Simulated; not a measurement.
The start is a generated cell, Al2Au placed in the AFLOW prototype A2B_tI12_141_e_a (C5, as in TiO2). The structure is fully relaxed (lattice and positions, P = 0) with PBE (plane waves to 420 eV, PAW, scalar-relativistic). The first steps use a coarse 11×11×11 k-mesh.

Input geometry:
```yaml
crystal:
  lattice:
    - [-2.14940, 2.14940, 5.40275]
    - [2.14940, -2.14940, 5.40275]
    - [2.14940, 2.14940, -5.40275]
  atoms:
    - { symbol: Al, position: [0.33306, 0.33306, 0.00000] }
    - { symbol: Al, position: [0.41694, 0.91694, 0.50000] }
    - { symbol: Al, position: [0.66694, 0.66694, 0.00000] }
    - { symbol: Al, position: [0.08306, 0.58306, 0.50000] }
    - { symbol: Au, position: [0.75000, 0.25000, 0.50000] }
    - { symbol: Au, position: [0.00000, 0.00000, 0.00000] }
```

Which atoms feel the largest initial force, and how large is it?

0.14 eV/Å, on Al1, Al2, Al3, Al4 (atoms numbered as listed).

How much energy is released per atom?

0.69 eV/atom.

How does the volume change?

+12.4 %, from 16.64 to 18.71 Å³/atom.

How do the shortest distances between atoms change?

The closest pairs of elements (up to four, under 3.6 Å), start → end: Al–Au 2.33 → 2.66 Å; Al–Al 2.33 → 2.75 Å; Au–Au 3.45 → 3.32 Å.

Is the relaxed structure metallic? Give its gap.

Zero (metallic).

What does it relax into? Give the structure.


Space group I4₁/amd, origin choice 1 (No. 141); a = b = 5.2389 Å, c = 8.1790 Å, α = β = γ = 90.00°

| atom | site | symmetry | x | y | z |
|---|---|---|---|---|---|
| Al | 8e | 2mm. | 0.0000 | 0.0000 | 0.3248 |
| Au | 4a | -4m2 | 0.0000 | 0.0000 | 0.0000 |
(The calculation used a cell of 6 atoms; values per cell refer to that cell.)

The space group stays I4₁/amd (No. 141) (the run could not lower it), with 6 atoms in the primitive cell. Final values are on a 13×13×13 k-mesh of the relaxed cell. No spin polarisation in the result.

The run could not lose the symmetry of its start, so the end can be a saddle point.

The relaxed structure here is a generated cell of Al2Au: the first start was made by placing the elements on the sites of a structure type, and the end was not matched to a known phase here, so it may be hypothetical.
